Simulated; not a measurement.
ZnSe (zinc blende, space group No. 216) under volume change, HSE06 (plane waves, PAW), scaled uniformly.

```tsv
V (Å³/atom)	E − E(relaxed) (meV/atom)	P (GPa)	gap on the k-mesh (eV)
21.073	?	?	?
21.768	?	?	?
22.463	4.3	2.02	2.47
23.157	0.0	-0.01	2.33
23.852	3.8	-1.73	2.20
24.547	14.5	-3.19	2.08
25.242	31.1	-4.45	1.96
```

Fill in the missing entries.


- 21.768, E − E(relaxed) (meV/atom): 18.1
- 21.768, P (GPa): 4.41
- 21.768, gap on the k-mesh (eV): 2.61
- 21.073, E − E(relaxed) (meV/atom): 43.1
- 21.073, P (GPa): 7.22
- 21.073, gap on the k-mesh (eV): 2.76

What does a third-order Birch–Murnaghan fit give for V₀, B₀ and B′?

V₀ = 23.16 Å³/atom, B₀ = 62.2 GPa, B′ = 4.4.

How does the gap respond to pressure near equilibrium?

dE_g/d ln V ≈ -4.5 eV, so dE_g/dP = −(dE_g/d ln V)/B₀ ≈ 72 meV/GPa (for the gap sampled on this mesh).

Space group F-43m (zinc blende). The HSE06 relaxation kept the symmetry of its start. Spin–orbit coupling is left out wherever it is not named.

Potentials: the earlier of the program's two PAW sets. The files were generated under PBE; for other functionals the program regenerates the frozen cores, and for LDA and PBEsol the local potential too.
